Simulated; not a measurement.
Input, command and steps of a relaxation.

```yaml
crystal:
  lattice:
    - [5.9891204039, 0.0, 0.0]
    - [-2.994560202, 5.1867304161, 0.0]
    - [0.0, 0.0, 4.8071931994]
  atoms:
    - { symbol: Nb, position: [0.833, 0.666, 0.25] }
    - { symbol: Nb, position: [0.167, 0.833, 0.75] }
    - { symbol: Nb, position: [0.334, 0.167, 0.25] }
    - { symbol: Nb, position: [0.167, 0.334, 0.75] }
    - { symbol: Nb, position: [0.833, 0.167, 0.25] }
    - { symbol: Nb, position: [0.666, 0.833, 0.75] }
    - { symbol: Te, position: [0.3333333333, 0.6666666667, 0.25] }
    - { symbol: Te, position: [0.6666666667, 0.3333333333, 0.75] }
basis:
  ecutwfc: 420
kpoints:
  mp_grid: { grid: [3, 3, 4] }
hamiltonian:
  xc: pbe
scf:
  occupations: { method: gaussian, width: 0.1 }
  lower_state_search: "off"
output:
  forces: true
  stress: true
  eigenvalues: true
relax:
  adjacent_minimum: "off"
  f_tol: 0.04
  max_steps: 70
  cell: { stress_tol: 0.4 }
```

```bash
dft run input.yaml --threads 1 --pin off --max-ram 2560MiB --backend cpu --events-out ev --progress --plain --runs-dir out
```

Theory: DFT PBE, scalar-relativistic, plane waves, PAW.

Of 6 frames 5 are shown, positions in Å and forces in eV/Å; the SCF threshold varies from step to step. Steps run on the plane waves of an earlier cell, with a Pulay correction in the pressure. The basis is chosen afresh for the last frame, the zero of the energies, and at times for earlier ones too; energy and pressure step there, also at an unchanged geometry.

```xyz
8
Lattice="5.9891 0.0000 0.0000 -2.9946 5.1867 0.0000 0.0000 0.0000 4.8072" Properties=species:S:1:pos:R:3:forces:R:3 pbc="T T T" step=1 free_energy_over_end_meV_per_atom=72.25 pressure_GPa=1.11
Nb    2.9946    3.4544    1.2018    0.0000    1.2535    0.0000
Nb   -1.4943    4.3205    3.6054   -1.0855    0.6267    0.0000
Nb    1.5003    0.8662    1.2018   -1.0855   -0.6267    0.0000
Nb    0.0000    1.7324    3.6054    0.0000   -1.2535    0.0000
Nb    4.4888    0.8662    1.2018    1.0855   -0.6267    0.0000
Nb    1.4943    4.3205    3.6054    1.0855    0.6267    0.0000
Te    0.0000    3.4578    1.2018    0.0000    0.0000    0.0000
Te    2.9946    1.7289    3.6054    0.0000    0.0000    0.0000
8
Lattice="5.8814 0.0000 0.0000 -2.9407 5.0934 0.0000 0.0000 0.0000 5.0425" Properties=species:S:1:pos:R:3:forces:R:3 pbc="T T T" step=2 free_energy_over_end_meV_per_atom=31.36 pressure_GPa=3.39
Nb    2.9407    3.5528    1.2606    0.0000   -1.2144    0.0000
Nb   -1.6064    4.3231    3.7819    1.0517   -0.6072    0.0000
Nb    1.3342    0.7703    1.2606    1.0517    0.6072    0.0000
Nb    0.0000    1.5406    3.7819    0.0000    1.2144    0.0000
Nb    4.5471    0.7703    1.2606   -1.0517    0.6072    0.0000
Nb    1.6064    4.3231    3.7819   -1.0517   -0.6072    0.0000
Te    0.0000    3.3956    1.2606    0.0000    0.0000    0.0000
Te    2.9407    1.6978    3.7819    0.0000    0.0000    0.0000
8
Lattice="5.9589 0.0000 0.0000 -2.9794 5.1605 0.0000 0.0000 0.0000 5.0682" Properties=species:S:1:pos:R:3:forces:R:3 pbc="T T T" step=3 free_energy_over_end_meV_per_atom=10.45 pressure_GPa=-4.73
Nb    2.9794    3.5179    1.2670    0.0000    0.3109    0.0000
Nb   -1.5568    4.3392    3.8011   -0.2693    0.1555    0.0000
Nb    1.4226    0.8213    1.2670   -0.2693   -0.1555    0.0000
Nb    0.0000    1.6427    3.8011    0.0000   -0.3109    0.0000
Nb    4.5363    0.8213    1.2670    0.2693   -0.1555    0.0000
Nb    1.5568    4.3392    3.8011    0.2693    0.1555    0.0000
Te    0.0000    3.4404    1.2670    0.0000    0.0000    0.0000
Te    2.9794    1.7202    3.8011    0.0000    0.0000    0.0000
8
Lattice="5.9175 0.0000 0.0000 -2.9588 5.1247 0.0000 0.0000 0.0000 4.9721" Properties=species:S:1:pos:R:3:forces:R:3 pbc="T T T" step=4 free_energy_over_end_meV_per_atom=1.16 pressure_GPa=0.88
Nb    2.9588    3.5158    1.2430    0.0000   -0.1169    0.0000
Nb   -1.5654    4.3203    3.7291    0.1013   -0.0585    0.0000
Nb    1.3934    0.8045    1.2430    0.1013    0.0585    0.0000
Nb    0.0000    1.6089    3.7291    0.0000    0.1169    0.0000
Nb    4.5241    0.8045    1.2430   -0.1013    0.0585    0.0000
Nb    1.5654    4.3203    3.7291   -0.1013   -0.0585    0.0000
Te    0.0000    3.4165    1.2430    0.0000    0.0000    0.0000
Te    2.9588    1.7082    3.7291    0.0000    0.0000    0.0000
8
Lattice="5.9079 0.0000 0.0000 -2.9539 5.1164 0.0000 0.0000 0.0000 5.0093" Properties=species:S:1:pos:R:3:forces:R:3 pbc="T T T" step=6 free_energy_over_end_meV_per_atom=0.00 pressure_GPa=-0.11
Nb    2.9539    3.5012    1.2523    0.0000    0.0076    0.0000
Nb   -1.5552    4.3088    3.7570   -0.0066    0.0038    0.0000
Nb    1.3988    0.8076    1.2523   -0.0066   -0.0038    0.0000
Nb    0.0000    1.6152    3.7570    0.0000   -0.0076    0.0000
Nb    4.5091    0.8076    1.2523    0.0066   -0.0038    0.0000
Nb    1.5552    4.3088    3.7570    0.0066    0.0038    0.0000
Te    0.0000    3.4109    1.2523    0.0000    0.0000    0.0000
Te    2.9539    1.7055    3.7570    0.0000    0.0000    0.0000
```

The start puts this composition into another compound's structure type, which needn't suit it. At the end the space group is P6_3/mmc (tolerance 0.05 Å).

The run took 39 s on 1 thread of Intel(R) Xeon(R) Platinum 8259CL CPU @ 2.50GHz (Skylake/Cascade Lake), on a shared host, peak memory 0.51 GiB.

The k mesh is coarse.